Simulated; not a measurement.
A run. Input:

Input:
```yaml
crystal:
  lattice:
    - [2.9840406512, 0.0, 0.0]
    - [0.0, 2.9840406512, 0.0]
    - [0.0, 0.0, 8.6898289791]
  atoms:
    - { symbol: Ti, position: [0.0, 0.0, 0.0] }
    - { symbol: N, position: [0.5, 0.5, 0.0] }
    - { symbol: Mg, position: [0.5, 0.5, 0.2521054763] }
    - { symbol: O, position: [0.0, 0.0, 0.2547925406] }
    - { symbol: Mg, position: [0.0, 0.0, 0.5] }
    - { symbol: O, position: [0.5, 0.5, 0.5] }
    - { symbol: Mg, position: [0.5, 0.5, 0.7478945237] }
    - { symbol: O, position: [0.0, 0.0, 0.7452074594] }
kpoints:
  mp_grid: { grid: [14, 14, 5] }
  band_path:
    path:
      - [[0.0, 0.0, 0.0], [0.0, 0.5, 0.0], [0.5, 0.5, 0.0], [0.0, 0.0, 0.0], [0.0, 0.0, 0.5], [0.0, 0.5, 0.5], [0.5, 0.5, 0.5], [0.0, 0.0, 0.5]]  # Γ-X-M-Γ-Z-R-A-Z
      - [[0.0, 0.5, 0.0], [0.0, 0.5, 0.5]]  # X-R
      - [[0.5, 0.5, 0.0], [0.5, 0.5, 0.5]]  # M-A
    npoints: 12
basis: { xc_grid: 2 }
hamiltonian:
  xc: pbe
  pseudopotentials: { paw: { folder: ./paw }, kind: paw }
scf:
  n_extra_bands: 16
  convergence: { dr2_threshold: 0.0000000001 }
  occupations: { method: gaussian, width: 0.05 }
checkpoint: { write: metal.run }
output:
  forces: true
  stress: true
  eigenvalues: true
  cutoff_correction: 700 eV
  dos:
    e_range: [-15.0, 12.0]
    de: 0.05
    nscf_kmesh: { grid: [21, 21, 7] }
    projected: { site_lists: { cell: [Mg, N, O, Ti] } }
```

Output (shortened):

```
Pseudopotential: Ti, paw, valence charge 12
Pseudopotential: N, paw, valence charge 5
Pseudopotential: Mg, paw, valence charge 10
Pseudopotential: O, paw, valence charge 6
Functional definition: PBE
Crystal: 8 atoms, lattice volume = 77.379 Å³
Basis set: ecut = 420 eV, 1465 PW (Γ), exchange–correlation on 40×40×120 points (8 copies of the dense FFT grid, shifted against one another)
Bands: 49, of which v1, the nominal top of the filled ones, is band 33 counted from 1 (32 counted from 0)
Symmetry: 16 space group operations
Space group: P4/mmm (ITA 123), of the structure as read, at distance tolerance 4.3e-5 Å
k-points: 108 of 980
SCF iter   1: F=—  HF=-10371.947054 eV  |F-HF|=—  |Δ(HF+E_count)|=         —  Δρ=1.44e-1  dr2=5.61e1  ethr=3.10e-3  ⟨swp⟩=5.8  Hψ=22869  notcnv=0  defer=209
preconditioner: auto → Kerker (q_TF=auto, 2.650 Å⁻¹)
SCF iter   2: F=—  HF=-10370.542981 eV  |F-HF|=—  |Δ(HF+E_count)|=    1.40e0  Δρ=6.83e-2  dr2=1.48e1  ethr=3.10e-3  ⟨swp⟩=2.4  Hψ=7922  notcnv=0  defer=1190
SCF iter   3: F=—  HF=-10369.769243 eV  |F-HF|=—  |Δ(HF+E_count)|=   7.74e-1  Δρ=3.23e-2  dr2=5.05e0  ethr=3.10e-3  ⟨swp⟩=2.0  Hψ=6669  notcnv=0  defer=1233
SCF iter   4: F=—  HF=-10369.438814 eV  |F-HF|=—  |Δ(HF+E_count)|=   3.30e-1  Δρ=2.89e-2  dr2=3.18e0  ethr=3.10e-3  ⟨swp⟩=1.6  Hψ=6217  notcnv=0  defer=1225
SCF iter   5: F=—  HF=-10369.237945 eV  |F-HF|=—  |Δ(HF+E_count)|=   2.01e-1  Δρ=2.66e-2  dr2=2.19e0  ethr=3.10e-3  ⟨swp⟩=2.0  Hψ=4530  notcnv=0  defer=1225
SCF iter   6: F=—  HF=-10369.084521 eV  |F-HF|=—  |Δ(HF+E_count)|=   1.53e-1  Δρ=2.21e-2  dr2=1.54e0  ethr=3.10e-3  ⟨swp⟩=1.4  Hψ=6162  notcnv=0  defer=1180
SCF iter   7: F=—  HF=-10368.888773 eV  |F-HF|=—  |Δ(HF+E_count)|=   1.96e-1  Δρ=1.56e-2  dr2=7.73e-1  ethr=2.36e-3  ⟨swp⟩=2.0  Hψ=4585  notcnv=0  defer=1180
SCF iter   8: F=—  HF=-10368.729215 eV  |F-HF|=—  |Δ(HF+E_count)|=   1.60e-1  Δρ=7.21e-3  dr2=1.85e-1  ethr=1.19e-3  ⟨swp⟩=2.2  Hψ=6744  notcnv=0  defer=1167
SCF iter  17: F=-10368.673296 eV  HF=-10368.673296 eV  |F-HF|=0.00e0  |Δ(HF+E_count)|=    0.00e0  Δρ=9.99e-8  dr2=7.29e-12  ethr=1.00e-12  ⟨swp⟩=3.9  Hψ=13238  notcnv=0
SCF 1 converged in 17 iterations: F = -10368.673296 eV  dr2 = 7.29e-12
NSCF: frozen V_eff on 111 k-points
NSCF: frozen V_eff on 264 k-points
SCF converged after 17 iterations
Free energy (F): -10368.673296 eV
Harris-Foulkes:  -10368.673296 eV  (|F-HF|=0.00e0)
Internal energy: -10368.670764 eV  (E = F + TS)
E sigma→0 (E₀):  -10368.672030 eV
Entropy (-TS):   -0.002531 eV (-0.316 meV/atom)
Estimated correction to a cutoff of 700 eV: -0.017722 eV
Fermi energy:    12.896080 eV
--- Per-component energies (eV) ---
  E_band       = -1003.066280
  E_kinetic    = 1137.754248
  E_local      = -5996.018110  (includes V_loc(G=0)·N_el)
  E_nonlocal   = 835.205974
  E_hartree    = 2039.014841
  E_xc         = -477.896799
  E_vxc        = -608.210213  (∫ρ·V_xc dr)
  E_paw        = -2559.150065  (= ΣΔE_a)
  E_vpaw       = -449.830578  (= ΣTr[D̂ρ^β])
  E_aug_tail   = 0.002655  (compensation charges beyond the density's cutoff)
  E_ewald      = -5347.583508
  E_smearing   = -0.002531  (= −TS)
  E_closure    =  0.000000  (closes the sum)
  Σ components = -10368.673296   (vs F -10368.673296, Δ=0.00e0)
  [band-id]    e_kinetic+e_local+e_nonlocal+2·e_hartree+e_vxc+e_vpaw+e_augmentation_tail = -1003.066342   (vs E_band -1003.066280, Δ=-6.23e-5)
--- Forces (eV/Å), atoms counted from 1 ---
  atom   1  Ti     0.00000000     0.00000000     0.00000000
  atom   2  N      0.00000000     0.00000000     0.00000000
  atom   3  Mg     0.00000000     0.00000000     0.00041715
  atom   4  O      0.00000000     0.00000000     0.00054082
  atom   5  Mg     0.00000000     0.00000000     0.00000000
  atom   6  O      0.00000000     0.00000000     0.00000000
  atom   7  Mg     0.00000000     0.00000000    -0.00041715
  atom   8  O      0.00000000     0.00000000    -0.00054082
  max |Σ_I F_I| component: 0.0 eV/Å
--- Stress (GPa, compression-positive) ---
        0.011125       0.000000       0.000000
        0.000000       0.011125       0.000000
        0.000000       0.000000      -0.009321
  P = ⅓ Tr σ = 0.0043 GPa (0.043 kbar)
--- Band table (eV; the first three rows and the last of 108) ---
  k-point 0: bands = ["-63.4368", "-63.3479", "-63.3477", "-45.1040", "-30.2162", "-30.1737", "-30.1737", "-30.1097", "-30.1039", "-30.0907", "-30.0907", "-30.0899", "-30.0899", "-21.5353", "-21.1760", "-21.1760", "-8.0965", "-7.5452", "-7.0488", "-3.0459", …
  k-point 1: bands = ["-63.4368", "-63.3479", "-63.3477", "-45.1040", "-30.2162", "-30.1737", "-30.1737", "-30.1097", "-30.1039", "-30.0907", "-30.0907", "-30.0898", "-30.0898", "-21.5353", "-21.1760", "-21.1760", "-8.0759", "-7.5919", "-7.0219", "-3.0460", …
  k-point 2: bands = ["-63.4368", "-63.3479", "-63.3477", "-45.1040", "-30.2162", "-30.1737", "-30.1737", "-30.1097", "-30.1039", "-30.0907", "-30.0907", "-30.0898", "-30.0898", "-21.5353", "-21.1760", "-21.1760", "-8.0349", "-7.6690", "-6.9845", "-3.0463", …
  k-point 107: bands = ["-63.4310", "-63.3422", "-63.3422", "-45.0371", "-30.2104", "-30.2104", "-30.2036", "-30.1265", "-30.1265", "-30.1243", "-30.1243", "-30.1018", "-30.1013", "-21.4677", "-21.4515", "-21.4515", "-6.8486", "-6.7677", "-6.6657", "-2.2914", …
```

Cost: about 80 core-seconds (a rough figure) on shared cores.

The start of the workflow was typed in or built on a structure type; neither database checked (COD, Materials Project) lists it. Its standing as an ambient phase is unchecked. Symmetry was held in the PBE relaxation; its stability against distortions is not shown here. The run is not spin-polarised. Without spin polarisation and U, an open-shell compound can come out a false metal.

Potentials: the earlier of the program's two PAW sets.

The program is a plane-wave DFT code.
